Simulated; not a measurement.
SiC:
```
SiC
1.0
    3.07810     0.00000     0.00000
   -1.53905     2.66571     0.00000
    0.00000     0.00000    10.07620
Si C
4 4
Cartesian
  1.53905   0.88857   9.44981
  0.00000   1.77714   4.41171
  0.00000   0.00000   6.93149
  0.00000   0.00000   1.89339
  1.53905   0.88857   7.55517
  0.00000   1.77714   2.51707
  0.00000   0.00000   5.04259
  0.00000   0.00000   0.00449
```

Tensor components refer to the Cartesian frame of this cell.

Question: Give the high-frequency dielectric tensor and the Born effective charge tensors of the independent atoms from DFPT, plane-wave PAW PBEsol.

Answer: 
ε∞:
```
7.09  0.00  0.00
0.00  7.09  0.00
0.00  0.00  7.40
```
Z* of atom 1 (Si), rows: field, columns: displacement, in e:
```
2.69  0.00  0.00
0.00  2.69  0.00
0.00  0.00  2.65
```
Z* of atom 3 (Si), rows: field, columns: displacement, in e:
```
2.70  0.00  0.00
0.00  2.70  0.00
0.00  0.00  2.94
```
Z* of atom 5 (C), rows: field, columns: displacement, in e:
```
-2.72   0.00   0.00
 0.00  -2.72   0.00
 0.00   0.00  -2.76
```
Z* of atom 7 (C), rows: field, columns: displacement, in e:
```
-2.68   0.00   0.00
 0.00  -2.68   0.00
 0.00   0.00  -2.83
```

Space group P6_3mc (4H polytype). Symmetry was held in the PBEsol relaxation.

Potentials: the earlier of the program's two PAW sets. The files were generated under PBE; for other functionals the program regenerates the frozen cores, and for LDA and PBEsol the local potential too.
